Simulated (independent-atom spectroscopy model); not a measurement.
Simulated ion backscattering from a thin film (Rutherford cross sections with L'Ecuyer screening, mean atomic weights, no energy loss or resonances); ideal resolution, and atoms about as light as the ion give no peak. Conditions: 1.5 MeV ⁴He ions, scattering angle 170°.

Q: Which composition gives this spectrum?

```csv
energy (keV),relative intensity
110,0.28
642,31.1
1104,39.7
1251,100.0
```

In this model the signal per atom, relative to the largest, is 0.00284 for the peak at 110, 0.0519 for the peak at 642, 0.397 for the peak at 1104, 1.00 for the peak at 1251.

A. Sr₂Li₂CrF₄
B. SrLiCrF₆
C. Sr₂Li₂CrF₁₂
D. Sr₂Li₂Cr₃F₆

A: B. Assignments: 110 Li, 642 F, 1104 Cr, 1251 Sr. Intensity over signal per atom gives Li 0.28/0.00284 ≈ 100, F 31.1/0.0519 ≈ 600, Cr 39.7/0.397 ≈ 100, Sr 100.0/1.00 ≈ 100, in the ratio 1 : 6 : 1 : 1.
